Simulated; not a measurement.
An input:

Input:
```yaml
crystal:
  lattice:
    - [2.1405576902, -5.36612922, 0.0]
    - [2.1405576902, 5.36612922, 0.0]
    - [0.0, 0.0, 3.9582316966]
  atoms:
    - { symbol: Y, position: [0.1386048067, 0.8613951933, 0.25] }
    - { symbol: Y, position: [0.8613951933, 0.1386048067, 0.75] }
    - { symbol: Ge, position: [0.415480398, 0.584519602, 0.25] }
    - { symbol: Ge, position: [0.584519602, 0.415480398, 0.75] }
kpoints:
  mp_grid: { grid: [10, 10, 10] }
hamiltonian:
  xc: r2scan
  pseudopotentials: { paw: { folder: ./paw }, kind: paw }
scf:
  occupations: { method: gaussian, width: 0.05 }
relax:
  f_tol: 0.01
  max_steps: 60
  cell: { stress_tol: 0.008 }
output: { eigenvalues: true }
```

Problem. How many symmetry operations and irreducible k-points will the run report?

Solution. 8 operations, 186 of 1000 k-points.

Problem. With a cutoff of 500 eV, how many plane waves at Γ?

Solution. 2303.

It took roughly 4 core-minutes on shared server cores.

Space group Cmcm. The first step of the workflow began from a Materials Project structure, measured or hypothetical; the Crystallography Open Database copy checked does not list it. Whether it is the stable phase at ambient conditions was not checked. Symmetry was held in the r²SCAN relaxation; its stability against distortions is not shown here. No spin polarisation was allowed.

Potentials: the earlier of the program's two PAW sets. The files were generated under PBE; for other functionals the program regenerates the frozen cores, and for LDA and PBEsol the local potential too.

The program is a plane-wave DFT code.
